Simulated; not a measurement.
AlB2:
```xyz
3
Lattice="2.9977 0.0000 0.0000 -1.4989 2.5961 0.0000 0.0000 0.0000 3.2634" Properties=species:S:1:pos:R:3 pbc="T T T"
Al     0.0000     0.0000     0.0000
B      1.4989     0.8654     1.6317
B      0.0000     1.7307     1.6317
```

Relaxed with PBEsol.

Q: Decompose the optical modes at the zone centre into irreducible representations, and say which are infrared and Raman allowed.

A: Point group 6/mmm: Γ_opt = A2u + B1g + E1u + E2g. Infrared: A2u, E1u. Raman: E2g.

Q: Assign frequencies (DFPT, plane-wave PAW PBEsol).

A: E1u 298, A2u 426, B1g 498, E2g 982 cm⁻¹.

Subscripts of B labels follow the axes of the standard setting.

Space group P6/mmm. The PBEsol relaxation kept the symmetry of its start. As this level gives no gap, phonon frequencies hold no LO–TO term and depend on the k-mesh and smearing (Fermi–Dirac, 0.1 eV here).

Potentials: the earlier of the program's two PAW sets. The files were generated under PBE; for other functionals the program regenerates the frozen cores, and for LDA and PBEsol the local potential too.
